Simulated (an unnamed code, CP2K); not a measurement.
**Equation of state of RuSi2 under LDA**

Symmetry: Fm-3m, No. 225, cubic system. Conventional cell: a = 5.683 Å, b = 5.683 Å, c = 5.683 Å, α = 90.00°, β = 90.00°, γ = 90.00°. Ru (site symmetry m-3m) is surrounded by 8 Si at 2.46 Å. Si (site symmetry -43m) has 4 Ru at 2.46 Å as nearest neighbours.

The cell comes from a database or a generator and needn't be the stable form of this composition.

The cell was scaled at fixed shape and fractions and run with CP2K, GTH_POTENTIALS Ru GTH-PADE-q16, Si GTH-PADE-q4; TZVP-MOLOPT-PBE-GTH basis; LDA, k mesh 8 × 8 × 8 on the cell of 3 atoms, fermi-dirac occupations of 0.1 eV, no spin polarisation, no spin-orbit coupling. Energies are those that the program minimises, any entropy of the smearing included. For a metal such a mesh isn't converged to the digits shown.

| V (Å³/atom) | energy over the lowest row (meV/atom) |
| --- | --- |
| 14.3742 | 4.57 |
| 14.6801 | 0.00 |
| 14.9859 | 3.15 |
| 15.2918 | ? |
| 15.5976 | 28.76 |
| 15.9034 | 49.79 |
| 16.2093 | 75.52 |

Q: Fit the third-order Birch-Murnaghan form, give V0, B0 and B′, and predict the energy left open.

A: With y = (V0/V)^(2/3), E = E0 + (9 V0 B0/16) [(y - 1)³ B′ + (y - 1)² (6 - 4y)]. Least squares through the rows shown give V0 = 14.7027 Å³/atom, E0 = 0.01 meV, B0 = 190.1 GPa (1 eV/Å³ = 160.218 GPa) and B′ = 4.94, with a largest miss of 0.03 meV. At V = 15.2918 the form with these constants gives 12.97 meV; the run gave 12.99 meV an atom. Other set-ups at this level, from all their volumes (Å³/atom, GPa): unnamed code, all-electron LAPW, scalar-relativistic: V0 14.610, B0 192.4.

Wall times with 3 atoms in the input: LDA equation of state in the unnamed code, 58 s on 2 threads of Arm Neoverse N1. The hosts were shared with other jobs. The unnamed code was a development build.
